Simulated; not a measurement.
V$_{2}$O$_{3}$:
```cif
data_O18V12
_chemical_formula_sum 'O18 V12'
_space_group_name_H-M_alt 'R-3c :H'
_space_group_IT_number 167
_space_group_name_Hall '-R 3 2"c'
_cell_length_a 4.85218
_cell_length_b 4.85218
_cell_length_c 14.31297
_cell_angle_alpha 90.000
_cell_angle_beta 90.000
_cell_angle_gamma 120.000
loop_
_atom_site_label
_atom_site_type_symbol
_atom_site_symmetry_multiplicity
_atom_site_Wyckoff_symbol
_atom_site_fract_x
_atom_site_fract_y
_atom_site_fract_z
_atom_site_occupancy
O1 O 18 e 0.32437 0.32437 0.25000 1
V1 V 12 c 0.00000 0.00000 0.15962 1
```
(The calculation used a cell of 10 atoms; values per cell refer to that cell.)
The run is spin-polarised.

Relaxed at zero pressure with PBE in a plane-wave PAW code.

Problem. The volume is lowered by 9 % and shape and atoms relax at that volume. What pressure results, and how do the axes share the change?

Solution. 26.3 GPa; a -3.7 %, b -3.7 %, c -1.8 %; the energy rises by 66 meV/atom.

Problem. Give the new structure.

Solution. 
Space group R-3c, hexagonal axes (No. 167); a = b = 4.671 Å, c = 14.055 Å, α = β = 90.00°, γ = 120.00°

| atom | site | symmetry | x | y | z |
|---|---|---|---|---|---|
| O | 18e | .2 | 0.3299 | 0.3299 | 0.7500 |
| V | 12c | 3. | 0.0000 | 0.0000 | 0.1609 |

The phase is kept; no other phase was compared at this pressure.

Symmetry was held in the PBE relaxation. Spin order of the final state: ferromagnetic, chosen from 5 collinear starts compared on coarse meshes (ties went to the first, and starts can fall back to one state), not a proven ground state. No Hubbard U is applied.

Potentials: the later of the program's two PAW sets.
